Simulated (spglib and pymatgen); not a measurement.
Data:

```yaml
crystal:
  lattice:
    - [7.71889, 0.00000, 0.00000]
    - [0.00000, 7.68022, 0.00000]
    - [-0.02477, 0.00000, 7.75092]
  atoms:
    - { symbol: W, position: [0.48860, 0.24690, 0.23470] }
    - { symbol: W, position: [0.51140, 0.75310, 0.76530] }
    - { symbol: W, position: [0.51140, 0.74690, 0.26530] }
    - { symbol: W, position: [0.48860, 0.25310, 0.73470] }
    - { symbol: W, position: [0.98900, 0.24490, 0.26520] }
    - { symbol: W, position: [0.01100, 0.75510, 0.73480] }
    - { symbol: W, position: [0.01100, 0.74490, 0.23480] }
    - { symbol: W, position: [0.98900, 0.25510, 0.76520] }
    - { symbol: O, position: [0.00110, 0.23260, 0.00320] }
    - { symbol: O, position: [0.99890, 0.76740, 0.99680] }
    - { symbol: O, position: [0.99890, 0.73260, 0.49680] }
    - { symbol: O, position: [0.00110, 0.26740, 0.50320] }
    - { symbol: O, position: [0.50110, 0.23370, 0.49660] }
    - { symbol: O, position: [0.49890, 0.76630, 0.50340] }
    - { symbol: O, position: [0.49890, 0.73370, 0.00340] }
    - { symbol: O, position: [0.50110, 0.26630, 0.99660] }
    - { symbol: O, position: [0.01260, 0.99890, 0.26760] }
    - { symbol: O, position: [0.98740, 0.00110, 0.73240] }
    - { symbol: O, position: [0.98740, 0.49890, 0.23240] }
    - { symbol: O, position: [0.01260, 0.50110, 0.76760] }
    - { symbol: O, position: [0.51310, 0.49900, 0.26630] }
    - { symbol: O, position: [0.48690, 0.50100, 0.73370] }
    - { symbol: O, position: [0.48690, 0.99900, 0.23370] }
    - { symbol: O, position: [0.51310, 0.00100, 0.76630] }
    - { symbol: O, position: [0.25350, 0.73700, 0.24540] }
    - { symbol: O, position: [0.74650, 0.26300, 0.75460] }
    - { symbol: O, position: [0.74650, 0.23700, 0.25460] }
    - { symbol: O, position: [0.25350, 0.76300, 0.74540] }
    - { symbol: O, position: [0.75360, 0.76280, 0.25440] }
    - { symbol: O, position: [0.24640, 0.23720, 0.74560] }
    - { symbol: O, position: [0.24640, 0.26280, 0.24560] }
    - { symbol: O, position: [0.75360, 0.73720, 0.75440] }
```

Find the space group, the conventional cell and the occupied Wyckoff positions.

Monoclinic, point group 2/m, Pearson symbol mP32; the primitive cell holds 32 atoms. Sites, in one of the equivalent choices of origin:

Space group P2₁/c (No. 14); a = 7.7189 Å, b = 7.6802 Å, c = 7.7510 Å, α = γ = 90.00°, β = 90.18°

```csv
atom,site,symmetry,x,y,z
W,4e,1,0.4886,0.2469,0.2347
W,4e,1,0.0110,0.7449,0.2348
O,4e,1,0.0011,0.2326,0.0032
O,4e,1,0.5011,0.2337,0.4966
O,4e,1,0.0126,0.9989,0.2676
O,4e,1,0.5131,0.4990,0.2663
O,4e,1,0.2535,0.7370,0.2454
O,4e,1,0.2464,0.2628,0.2456
```

Coordinates from mp-619461 of the Materials Project (computed, not measured). Worked out with spglib and pymatgen to 0.01 Å.
